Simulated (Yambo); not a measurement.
Yambo run on a free-standing MoSe2 bilayer (symmetry P-3m1, slab cell 29.2 Å high). The wavefunctions are PBE (stringent potentials; pw.x of Quantum ESPRESSO, ONCV potentials, no spin-orbit coupling) ones on a 6×6×1 mesh (62 occupied bands); a = 3.282 Å, b = 3.282 Å, c = 29.200 Å, α = 90.00°, β = 90.00°, γ = 120.00°.

Yambo input:

```
rim_cut
gw0
dyson
el_el_corr
HF_and_locXC
ppa
em1d
rim_w
RandQpts= 1000000
RandGvec= 2 Ry
CUTGeo= "slab z"
EXXRLvcs= 104 Ry
VXCRLvcs= 416 Ry
Chimod= "HARTREE"
% BndsRnXp
 39 | 225 |
%
NGsBlkXp= 6 Ry
% LongDrXp
 1.0 | 1.0 | 0.0 |
%
RandGvecW= 1000 mRy
PPAPntXp= 27.2114 eV
% GbndRnge
 1 | 225 |
%
GTermKind= "none"
DysSolver= "n"
ExtendOut
% QPkrange
 1 | 1 | 62 | 62 |
 5 | 5 | 63 | 63 |
 7 | 7 | 62 | 63 |
%
```

k points by index: 1 = Γ, 5 = (0.167, 0.167), 7 = K.

Table of the .qp output:

```
#    K-point    Band    Eo [eV]    E [eV]    E-Eo [eV]    Vxc [eV]    Vnlxc [eV]    Sc|Eo [eV]    Sc|E [eV]    dSc/dw|Eo [eV]    Re(Z)    Im(Z)
#
    1    62    0.000000    0.423824    0.423824    -16.55009    -17.20002    1.224050    1.073755    -9.653453    0.738125    -0.003296
    5    63    1.111831    1.875460    0.763629    -15.59668    -11.72300    -2.843014    -3.110048    -9.511551    0.740976    -0.003374
    7    62    -0.199747    0.275162    0.474909    -16.51177    -16.81654    0.951310    0.779678    -9.837226    0.734464    -0.003245
    7    63    1.309548    2.275158    0.965610    -17.62215    -13.43023    -2.869548    -3.226308    -10.05078    0.730257    -0.002936
```
(The two width columns are left out.) Convergence of these settings isn't established.

Geometry relaxed with PBE+D3(BJ).
